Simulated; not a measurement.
A starting guess for InSb:

```xyz
2
Lattice="0.0000 3.2928 3.2928 3.2928 0.0000 3.2928 3.2928 3.2928 0.0000" Properties=species:S:1:pos:R:3 pbc="T T T"
Sb     4.9392     4.9392     4.9392
In     0.0000     0.0000     0.0000
```

Question: What pressure does the unnamed program at the r²SCAN level (PAW) find here?

Answer: -0.5 GPa.

Question: Cell and atoms are relaxed under the start's symmetry. What changes?

Answer: The volume shrinks by 1.2 % and the energy changes by -1 meV/atom; space group F-43m. Structure at the end of this first relaxation, on a coarse k-mesh:
```xyz
2
Lattice="0.0000 3.2791 3.2791 3.2791 0.0000 3.2791 3.2791 3.2791 0.0000" Properties=species:S:1:pos:R:3 pbc="T T T"
Sb     4.9187     4.9187     4.9187
In     0.0000     0.0000     0.0000
```

The cell was relaxed with r²SCAN under the symmetry of its start. Spin–orbit coupling is left out wherever it is not named.

Potentials: the later of the program's two PAW sets.
